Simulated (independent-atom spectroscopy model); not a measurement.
**Ion backscattering of YRu₂**

Material: YRu₂, density 9.118 g/cm³ (from a DFT-relaxed cell). Simulated ion backscattering from a thin film (Rutherford cross sections with L'Ecuyer screening, mean atomic weights, no energy loss or resonances); ideal resolution, and atoms about as light as the ion give no peak.

Input settings:

```yaml
task: "rbs"
elements: ["Y", "Ru"]
counts: [1, 2]
density: 9.118   # g/cm^3
ion: "He"
ion_energy: 1.5   # MeV
scattering_angle: 165   # deg
```

Conditions: 1.5 MeV ⁴He ions, scattering angle 165°.

```
energy (keV)  assignment  relative intensity  kinematic factor  cross section (b/sr)
        1256           Y                39.3            0.8377                  3.58
        1284          Ru               100.0            0.8557                  4.55
```

Question: How do the shares of the listed intensity compare with the atomic fractions?

Answer: Ru: 71.8 % of the intensity, 66.7 % of the atoms; Y: 28.2 % of the intensity, 33.3 % of the atoms. The Rutherford cross section grows roughly as Z².
